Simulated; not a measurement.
A: Sn (beta-Sn type, space group I4_1/amd), a = b = 5.947 Å, c = 3.212 Å, α = β = γ = 90.00°
B: SiO$_{2}$ (rutile), a = b = 4.236 Å, c = 2.690 Å, α = β = γ = 90.00°
C: NbP (NbAs type, space group I4_1md), a = 3.3471 Å, b = 3.3471 Å, c = 11.4268 Å, α = 90.00°, β = 90.00°, γ = 90.00°
D: CoPtO2 (delafossite type, space group R-3m), a = b = 2.854 Å, c = 17.904 Å, α = β = 90.00°, γ = 120.00°

Scan: energy against volume (even scaling of the relaxed cell, symmetry kept). All come from one method, each on a k mesh of its own. All were relaxed with their symmetry unable to fall. At this level the bands of NbP touch or barely overlap. CoPtO2 is run without spin polarisation and with no Hubbard U. NbP is run without spin polarisation. Spin-orbit coupling is left out.

Q: Rank these by bulk modulus at fixed cell shape (fitted) (highest first), as PBE (plane waves to 420 eV, PAW, scalar-relativistic) gives it.

A: B (277 GPa), D (239 GPa), C (190 GPa), A (47.5 GPa)

(Under strain, the slope of the energy per volume gives the stress and its curvature an elastic modulus.)
